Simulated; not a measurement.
KLiBeF₄:
```cif
data_Be2F8K2Li2
_chemical_formula_sum 'K2 Li2 Be2 F8'
_space_group_name_H-M_alt 'P63'
_space_group_IT_number 173
_space_group_name_Hall 'P 6c'
_cell_length_a 5.01642
_cell_length_b 5.01642
_cell_length_c 8.60118
_cell_angle_alpha 90.000
_cell_angle_beta 90.000
_cell_angle_gamma 120.000
loop_
_atom_site_label
_atom_site_type_symbol
_atom_site_symmetry_multiplicity
_atom_site_Wyckoff_symbol
_atom_site_fract_x
_atom_site_fract_y
_atom_site_fract_z
_atom_site_occupancy
K1 K 2 a 0.00000 0.00000 0.49838 1
Li1 Li 2 b 0.66667 0.33333 0.30346 1
Be1 Be 2 b 0.33333 0.66667 0.19556 1
F1 F 6 c 0.03952 0.37411 0.25118 1
F2 F 2 b 0.33333 0.66667 0.01508 1
```

Relaxed at zero pressure with the unnamed program at the r²SCAN level (PAW).

The volume is raised by 9 % and shape and atoms relax at that volume. What pressure results, and how do the axes share the change?

-2.6 GPa; a 3.3 %, b 3.3 %, c 2.2 %; the energy rises by 11 meV/atom.

The gap sampled on the k-mesh is 7.82 eV before. And after?

7.51 eV.

Give the new structure.


Space group P6₃ (No. 173); a = b = 5.180 Å, c = 8.791 Å, α = β = 90.00°, γ = 120.00°

```json
[
 {"atom": "K", "site": "2a", "symmetry": "3..", "x": "0.0000", "y": "0.0000", "z": "0.4979"},
 {"atom": "Li", "site": "2b", "symmetry": "3..", "x": "0.6667", "y": "0.3333", "z": "0.3052"},
 {"atom": "Be", "site": "2b", "symmetry": "3..", "x": "0.3333", "y": "0.6667", "z": "0.1950"},
 {"atom": "F", "site": "6c", "symmetry": "1", "x": "0.0405", "y": "0.3882", "z": "0.2503"},
 {"atom": "F", "site": "2b", "symmetry": "3..", "x": "0.3333", "y": "0.6667", "z": "0.0170"}
]
```

The phase is kept; no other phase was compared at this pressure.

Space group P6_3. The first step of the workflow began from a Materials Project structure, measured or hypothetical; the Crystallography Open Database copy checked does not list it. Its standing as an ambient phase is unchecked. Symmetry was held in the r²SCAN relaxation; its stability against distortions is not shown here.

Potentials: the later of the program's two PAW sets.
